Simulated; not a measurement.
Input:

Input:
```yaml
crystal:
  lattice:
    - [-1.5979833551, 1.5979833551, 2.0851030983]
    - [1.5979833551, -1.5979833551, 2.0851030983]
    - [1.5979833551, 1.5979833551, -2.0851030983]
  atoms:
    - { symbol: Ti, position: [0.0, 0.0, 0.0] }
    - { symbol: H, position: [0.25, 0.75, 0.5] }
    - { symbol: H, position: [0.75, 0.25, 0.5] }
kpoints:
  mp_grid: { grid: [18, 18, 18] }
hamiltonian:
  xc: r2scan
  pseudopotentials: { kind: paw }
scf:
  occupations: { method: gaussian, width: 0.05 }
relax:
  f_tol: 0.01
  max_steps: 60
  cell: { stress_tol: 0.03 }
output: { eigenvalues: true }
```

Output (shortened):

```
Pseudopotential: Ti, paw, valence charge 12
Pseudopotential: H, paw, valence charge 1
Functional definition: r2SCAN
Crystal: 3 atoms, lattice volume = 21.298 Å³
Basis set: ecut = 500 eV, 535 PW (Γ), exchange–correlation on 96×96×96 points (64 copies of the dense FFT grid, shifted against one another)
Bands: 11, of which v1, the nominal top of the filled ones, is band 7 counted from 1 (6 counted from 0)
Symmetry: 16 space group operations
Space group: I4/mmm (ITA 139), of the structure as read, at distance tolerance 2.8e-5 Å
k-points: 480 of 5832
SCF iter   1: F=—  HF=-2537.881236 eV  |F-HF|=—  |Δ(HF+E_count)|=         —  Δρ=1.45e-2  dr2=3.36e-2  dr2_τ=2.20e-2  ethr=1.77e-3  ⟨swp⟩=4.3  Hψ=28273  notcnv=0
preconditioner: auto → none
SCF iter   2: F=—  HF=-2537.909703 eV  |F-HF|=—  |Δ(HF+E_count)|=   2.85e-2  Δρ=6.14e-3  dr2=4.04e-3  dr2_τ=3.80e-4  ethr=2.40e-4  ⟨swp⟩=2.2  Hψ=12850  notcnv=0  defer=1
SCF iter   3: F=—  HF=-2537.911066 eV  |F-HF|=—  |Δ(HF+E_count)|=   1.36e-3  Δρ=2.14e-3  dr2=2.93e-4  dr2_τ=5.05e-5  ethr=2.88e-5  ⟨swp⟩=2.7  Hψ=9609  notcnv=0  defer=1
SCF iter   4: F=—  HF=-2537.911500 eV  |F-HF|=—  |Δ(HF+E_count)|=   4.33e-4  Δρ=5.88e-4  dr2=2.80e-5  dr2_τ=1.23e-6  ethr=2.10e-6  ⟨swp⟩=2.2  Hψ=7566  notcnv=0  defer=1
SCF iter   5: F=—  HF=-2537.911529 eV  |F-HF|=—  |Δ(HF+E_count)|=   2.94e-5  Δρ=4.82e-5  dr2=2.12e-7  dr2_τ=2.38e-8  ethr=2.00e-7  ⟨swp⟩=2.9  Hψ=8449  notcnv=0  defer=1
SCF iter   6: F=-2537.911529 eV  HF=-2537.911529 eV  |F-HF|=4.16e-9  |Δ(HF+E_count)|=   2.95e-7  Δρ=1.12e-5  dr2=1.64e-8  dr2_τ=1.49e-9  ethr=7.14e-10  ⟨swp⟩=5.3  Hψ=23202  notcnv=0
SCF 1 converged in 6 iterations: F = -2537.911529 eV  dr2 = 1.64e-8
relax step   1: F+E_penalty+E_count = -2537.91152944 eV  Δ(F+E_penalty+E_count) = +0.000e0 eV  max|allowed force component| = 2.891e-19 eV/Å  Δτ_max = 0.0000 Å  P = -0.008 GPa  Ω = 21.298 Å³  (6 SCF iters, dr2 threshold 1.00e-7 eV, accepted)
Crystal: 3 atoms, lattice volume = 21.295 Å³
iter 1 solved again at ethr=1.50e-9 eV; its pass at ethr=3.10e-3 eV (dr2=2.10e-7 eV) is discarded
SCF iter   1: F=—  HF=-2537.911529 eV  |F-HF|=—  |Δ(HF+E_count)|=         —  Δρ=6.48e-5  dr2=2.38e-7  dr2_τ=3.83e-6  ethr=1.50e-9  ⟨swp⟩=3.0  Hψ=33919  notcnv=0
preconditioner: auto → none
SCF iter   2: F=—  HF=-2537.911535 eV  |F-HF|=—  |Δ(HF+E_count)|=   5.58e-6  Δρ=4.88e-5  dr2=1.55e-7  dr2_τ=1.17e-8  ethr=1.50e-9  ⟨swp⟩=2.3  Hψ=8816  notcnv=0
SCF iter   3: F=—  HF=-2537.911535 eV  |F-HF|=—  |Δ(HF+E_count)|=   9.49e-8  Δρ=2.09e-5  dr2=2.72e-8  dr2_τ=1.11e-9  ethr=1.11e-9  ⟨swp⟩=3.0  Hψ=8426  notcnv=0
SCF iter   4: F=-2537.911535 eV  HF=-2537.911535 eV  |F-HF|=9.18e-10  |Δ(HF+E_count)|=   2.95e-8  Δρ=8.90e-6  dr2=6.41e-9  dr2_τ=5.32e-10  ethr=6.47e-11  ⟨swp⟩=2.8  Hψ=20030  notcnv=0
SCF 2 converged in 4 iterations: F = -2537.911535 eV  dr2 = 6.41e-9
relax step   2: F+E_penalty+E_count = -2537.91153481 eV  Δ(F+E_penalty+E_count) = -5.365e-6 eV  max|allowed force component| = 2.530e-19 eV/Å  Δτ_max = 0.0000 Å  P = +0.003 GPa  Ω = 21.295 Å³  energy of the carried Pulay correction = +2.005e-6 eV  (4 SCF …
Crystal: 3 atoms, lattice volume = 21.295 Å³
iter 1 solved again at ethr=1.08e-9 eV; its pass at ethr=3.10e-3 eV (dr2=1.52e-7 eV) is discarded
SCF iter   1: F=—  HF=-2537.911534 eV  |F-HF|=—  |Δ(HF+E_count)|=         —  Δρ=9.50e-6  dr2=6.60e-9  dr2_τ=1.11e-9  ethr=1.08e-9  ⟨swp⟩=3.2  Hψ=42286  notcnv=0
preconditioner: auto → none
SCF iter   2: F=—  HF=-2537.911534 eV  |F-HF|=—  |Δ(HF+E_count)|=   2.21e-9  Δρ=4.85e-6  dr2=1.38e-9  dr2_τ=2.64e-10  ethr=4.71e-11  ⟨swp⟩=2.9  Hψ=8247  notcnv=0
SCF iter   3: F=—  HF=-2537.911534 eV  |F-HF|=—  |Δ(HF+E_count)|=   1.06e-9  Δρ=2.41e-6  dr2=3.60e-10  dr2_τ=5.31e-11  ethr=9.83e-12  ⟨swp⟩=2.9  Hψ=8093  notcnv=0
SCF iter   4: F=-2537.911534 eV  HF=-2537.911534 eV  |F-HF|=9.09e-13  |Δ(HF+E_count)|=  3.40e-10  Δρ=1.51e-7  dr2=1.88e-12  dr2_τ=2.11e-13  ethr=1.00e-12  ⟨swp⟩=3.9  Hψ=22868  notcnv=0
SCF 3 converged in 4 iterations: F = -2537.911534 eV  dr2 = 1.88e-12
relax step   3: F+E_penalty+E_count = -2537.91153415 eV  Δ(F+E_penalty+E_count) = +6.540e-7 eV  max|allowed force component| = 1.807e-19 eV/Å  Δτ_max = 0.0000 Å  P = +0.003 GPa  Ω = 21.295 Å³  stress off target by 5.02e-3 GPa  SCF on the basis re-selected at …
basis re-selected at this cell: Δ(F+E_penalty+E_count) = +6.540e-7 eV, ΔP =  0.000 GPa vs the last step
the relaxation is at rest under the 16 symmetry operations that the run kept from its start: a minimum is not shown …
SCF converged after 4 iterations
Stability not checked: this state was not tested for a lower state beside it, because too few of the mixer's solves of this state at the end of the SCF gave a …
Free energy (F): -2537.911534 eV
Harris-Foulkes:  -2537.911534 eV  (|F-HF|=9.09e-13)
Internal energy: -2537.910428 eV  (E = F + TS)
E sigma→0 (E₀):  -2537.910981 eV
Entropy (-TS):   -0.001106 eV (-0.369 meV/atom)
Fermi energy:    12.375095 eV
--- Per-component energies (eV) ---
  E_band       = -184.581061
  E_kinetic    = 303.574348
  E_local      = -869.963787  (includes V_loc(G=0)·N_el)
  E_nonlocal   = 9.974666
  E_hartree    = 352.130363
  E_xc         = -113.172135
  E_vxc        = -161.181497  (∫ρ·V_xc dr)
  E_paw        = -1057.941679  (= ΣΔE_a)
  E_vpaw       = -181.662591  (= ΣTr[D̂ρ^β])
  E_aug_tail   = -0.000773  (compensation charges beyond the density's cutoff)
  E_vtau       = 10.417851  (kinetic-family band-sum trace: ∫τ·v_τ [+ j·A + Jᵃ·Aᵃ] dr)
  E_ewald      = -1162.257974
  E_core_change = -0.253457  (= ΣΔE_core)
  E_smearing   = -0.001106  (= −TS)
  E_closure    = 0.000000  (closes the sum)
  Σ components = -2537.911534   (vs F -2537.911534, Δ=0.00e0)
  [band-id]    e_kinetic+e_local+e_nonlocal+2·e_hartree+e_vxc+e_vpaw+e_augmentation_tail+e_vtau = -184.581056   (vs E_band -184.581061, Δ=4.25e-6)
--- Forces (eV/Å), atoms counted from 1 ---
  atom   1  Ti     0.00000000     0.00000000     0.00000000
  atom   2  H      0.00000000     0.00000000     0.00000000
  atom   3  H      0.00000000     0.00000000     0.00000000
  max |Σ_I F_I| component: 4.34e-19 eV/Å
--- Stress (GPa, compression-positive) ---
        0.005022       0.000000       0.000000
        0.000000       0.005022       0.000000
        0.000000       0.000000      -0.000941
  P = ⅓ Tr σ = 0.0030 GPa (0.030 kbar)
--- Band table (eV; the first three rows and the last of 480) ---
  k-point 0: bands = ["-47.3498", "-22.3573", "-22.3573", "-22.3438", "1.0084", "11.9589", "11.9589", "12.5005", "12.6447", "13.5719", "14.2419"]
  k-point 1: bands = ["-47.3474", "-22.3710", "-22.3602", "-22.3485", "1.1111", "11.0570", "12.0203", "12.5409", "13.5179", "13.6160", "14.2217"]
  k-point 2: bands = ["-47.3405", "-22.4101", "-22.3684", "-22.3620", "1.4145", "9.9794", "12.2032", "12.6629", "13.3068", "14.2103", "14.8925"]
  k-point 479: bands = ["-47.2533", "-22.7617", "-22.5355", "-22.5355", "5.4418", "7.3754", "9.2442", "14.8039", "14.9293", "14.9293", "19.6352"]
--- Relaxed structure (2 steps of the walk, 2 accepted, 1 SCFs on fresh bases) ---
  F+E_penalty+E_count = -2537.91153415 eV   max|allowed force component| = 1.807e-19 eV/Å   (the final SCF, on the basis selected at the relaxed cell)
  cell:  # Å, volume = 21.2948 Å³
    - [-1.59838170323199, 1.59838170323199, 2.083778747644809]
    - [1.59838170323199, -1.59838170323199, 2.083778747644809]
    - [1.59838170323199, 1.59838170323199, -2.083778747644809]
  atoms:
    - { symbol: Ti, position: [2.7252221985959617e-72, 0.0, 0.0] }
    - { symbol: H, position: [0.25000000000000006, 0.75, 0.5] }
    - { symbol: H, position: [0.75, 0.25000000000000006, 0.5] }
```

Cost: around 50 core-seconds (rough) on shared cores.

The first step of the workflow began from a Materials Project structure, measured or hypothetical; the Crystallography Open Database files this formula in space group No. 139, but the cells were not matched. Its standing as an ambient phase is unchecked. The r²SCAN relaxation kept the symmetry of its start; whether a distortion lowers the energy is not shown. The run is not spin-polarised.

Potentials: the later of the program's two PAW sets.

The program is a plane-wave DFT code.
